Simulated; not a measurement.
Is this Cu2O3 stable against decomposition?

Level of theory: DFT PBE, scalar-relativistic, plane waves, PAW. Settings: cutoff 420 eV, Γ-centred meshes spaced at most about 0.3 Å⁻¹, and about 0.25 Å⁻¹ or finer for metals (2π included), Gaussian smearing. No spin polarisation.

The zero of energy is the elements' standard structures at the same level (O₂ as a molecule); no fitted shifts are applied.

These are static total energies at zero pressure. In such compounds of Cu a zero gap at this level may well be an artefact, since no Hubbard U is applied.

The competitors are the elements and 9 reference phases of this chemical system (from databases or known types, among them Cu2O, Cu2O3, Cu3O, Cu3O2, Cu3O4, Cu4O3, Cu8O, CuO), relaxed at the same level; other known phases may be missing.

The candidate was reached from: random cell.

Space group P6/mmm (No. 191). a = 5.231 Å, b = 5.231 Å, c = 2.655 Å, α = 90.00°, β = 90.00°, γ = 120.00°
```tsv
atom	site	symmetry	x	y	z
Cu	2c	-6m2	0.3333	0.6667	0.0000
O	3g	mmm	0.5000	0.0000	0.5000
```

The lowest competing mixture at this composition:

```json
{"phase": "O₂ gas", "space group": "-", "source": "element", "share of atoms": "0.2000", "ΔE_f (eV/atom)": "0.000"}
{"phase": "CuO", "space group": "P4_2/mmc (No. 131)", "source": "Materials Project", "share of atoms": "0.8000", "ΔE_f (eV/atom)": "-0.570"}
```

Question: What are the hull's energy here, the candidate's formation energy and its margin?

Answer: The hull lies at -0.456 eV/atom, the weighted sum of the last column. The candidate has -0.067 eV/atom, which is 0.39 eV/atom above it. The candidate matches no cell in the subsets of the Crystallography Open Database and the Materials Project at hand. Such a cell could exist only far from equilibrium.
